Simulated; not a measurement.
PbI2 (CdI2 type)

```
CELL_PARAMETERS angstrom
      4.55930     0.00000     0.00000
     -2.27965     3.94847     0.00000
      0.00000     0.00000     6.97268
ATOMIC_POSITIONS crystal
  Pb 0.00000 0.00000 0.00000
  I  0.33333 0.66667 0.27092
  I  0.66667 0.33333 0.72908
```

Scan: atom 1 (Pb, nearest neighbour I at 3.240 Å; its periodic images, 4.6 Å or more away, move with it) is displaced along Cartesian [110], direction (0.707, 0.707, 0.000) in Cartesian axes, by s. The other atoms stay.

These are PBE-D3(BJ) (plane waves to 420 eV, PAW, scalar-relativistic) values and carry that method's errors. k mesh 7×7×4 (Γ-centred), Fermi-Dirac smearing 0.05 eV. E stands for the smeared free energy. PbI2 was relaxed with its symmetry unable to fall. Spin-orbit coupling is left out, though I and Pb are heavy. The PAW data are the program's earlier set. The zero of ΔE is the undisplaced structure.

The scan covers s from -0.320 to 0.320 Å in 11 points.

Problem. Is the energy the same for equal positive and negative displacements?

Solution. Even: the same for both signs. With its periodic images moving along, the atom's site symmetry in this cell is -3m..

Problem. What force acts on the atom along the line at s = -0.320 Å?

Solution. 0.617 eV/Å.

Problem. What is the force constant k = d²E/ds² of this move at s = 0?

Solution. 1.56 eV/Å².

(A displaced cell: forces are minus the slopes of the energy, force constants its curvatures, and phonons follow from these.)
